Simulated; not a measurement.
Data:

As$_{2}$Pt:
```xyz
12
Lattice="6.0093 0.0000 0.0000 0.0000 6.0093 0.0000 0.0000 0.0000 6.0093" Properties=species:S:1:pos:R:3 pbc="T T T"
As     2.3073     2.3073     2.3073
As     3.7021     3.7021     3.7021
As     0.6974     3.7021     5.3120
As     5.3120     2.3073     0.6974
As     5.3120     0.6974     3.7021
As     0.6974     5.3120     2.3073
As     3.7021     5.3120     0.6974
As     2.3073     0.6974     5.3120
Pt     0.0000     0.0000     0.0000
Pt     3.0047     0.0000     3.0047
Pt     3.0047     3.0047     0.0000
Pt     0.0000     3.0047     3.0047
```

This is the r²SCAN-relaxed structure. Tensor components refer to the Cartesian frame of this cell.

Task: All from r²SCAN (plane waves, PAW), unless another level is named. Give the band gap.

Result: 0.36 eV (indirect).

Task: Next, the valence-band maximum?

Result: off the standard path, at k = (0.000, 0.357, 0.378) in fractions of the reciprocal vectors.

Task: Give the conduction-band minimum.

Result: at R.

Space group Pa-3. The r²SCAN relaxation kept the symmetry of its start. The run is not spin-polarised. Scalar-relativistic: spin–orbit coupling is off unless named, which matters more the heavier the elements.

Potentials: the later of the program's two PAW sets.
